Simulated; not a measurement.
TiPbO3:
```cif
data_O3PbTi
_chemical_formula_sum 'Pb1 Ti1 O3'
_space_group_name_H-M_alt 'P 1'
_space_group_IT_number 1
_cell_length_a 3.83884
_cell_length_b 3.83884
_cell_length_c 4.78169
_cell_angle_alpha 90.000
_cell_angle_beta 90.000
_cell_angle_gamma 90.000
loop_
_space_group_symop_operation_xyz
  'x, y, z'
loop_
_atom_site_label
_atom_site_type_symbol
_atom_site_fract_x
_atom_site_fract_y
_atom_site_fract_z
_atom_site_occupancy
Pb1 Pb 0.00000 0.00000 0.95738 1
Ti1 Ti 0.50000 0.50000 0.51633 1
O1 O 0.50000 0.50000 0.15244 1
O2 O 0.50000 0.00000 0.62752 1
O3 O 0.00000 0.50000 0.62752 1
```

Relaxed with PBE.

### Question
Decompose the optical modes at the zone centre into irreducible representations, and say which are infrared and Raman allowed.

### Answer
Point group 4mm: Γ_opt = 3A1 + B1 + 4E. Infrared: A1, E. Raman: A1, B1, E.

### Question
Assign frequencies (DFPT, plane-wave PAW PBE; without the LO–TO term).

### Answer
E 94, A1 168, E 240, E 255, B1 263, A1 403, E 497, A1 754 cm⁻¹.

Subscripts of B labels follow the axes of the standard setting.

Space group P4mm. Its axis ratio c/a = 1.25 departs by over 6 % from that of the usual cell of this phase: another minimum, or an error of the functional. The PBE relaxation kept the symmetry of its start; phonons on a q-mesh show no instability. The run is not spin-polarised. Scalar-relativistic: spin–orbit coupling is off unless named, which matters more the heavier the elements.

Potentials: the later of the program's two PAW sets.
